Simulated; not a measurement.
ZrSe2 (CdI2 type), energy against volume

ZrSe₂ (CdI2 type)

```cif
data_Se2Zr
_chemical_formula_sum 'Zr1 Se2'
_space_group_name_H-M_alt 'P 1'
_space_group_IT_number 1
_cell_length_a 3.78848
_cell_length_b 3.78848
_cell_length_c 6.18158
_cell_angle_alpha 90.000
_cell_angle_beta 90.000
_cell_angle_gamma 120.000
loop_
_space_group_symop_operation_xyz
  'x, y, z'
loop_
_atom_site_label
_atom_site_type_symbol
_atom_site_fract_x
_atom_site_fract_y
_atom_site_fract_z
_atom_site_occupancy
Zr1 Zr 0.00000 0.00000 0.00000 1
Se1 Se 0.33333 0.66667 0.25374 1
Se2 Se 0.66667 0.33333 0.74626 1
```

Equation-of-state scan: isotropic scaling of the cell above, V₀ being its volume. The atoms relax within the cell's symmetry.

All values below come from r2SCAN+rVV10 (plane waves to 500 eV, PAW, scalar-relativistic). k mesh 11×11×6 (Γ-centred), Fermi-Dirac smearing 0.05 eV. E stands for the smeared free energy. Stress and pressure are positive under compression. With the shape held, the modulus is that of even scaling; a crystal free to change shape is softer. ZrSe2 is run without spin polarisation. ZrSe2 was relaxed with its symmetry unable to fall. ΔE is measured from the relaxed starting cell.

```csv
V/V₀,ΔE (meV/atom),P (GPa)
0.900,38.9,5.36
0.920,23.9,4.03
0.940,12.9,2.83
0.960,5.5,1.76
0.980,1.3,0.82
1.000,0.0,0.00
1.020,1.2,-0.77
1.040,4.7,-1.45
1.060,10.3,-2.06
1.080,17.7,-2.57
1.100,26.7,-3.07
```

Derived quantities:

The pressure at the smallest volume is 5.36 GPa, the energy cost of the largest compression is 38.9 meV/atom and the energy cost of the largest expansion is 26.7 meV/atom. The bulk modulus at fixed cell shape B₀ (third-order Birch-Murnaghan fit) is 39.9 GPa and the pressure derivative B₀′ (fit) is 4.6. The equilibrium volume of the fit is 25.61 Å³/atom and the pressure for 5 % compression (fit) comes out as 2.3 GPa.

(Under strain, the slope of the energy per volume gives the stress and its curvature an elastic modulus.)
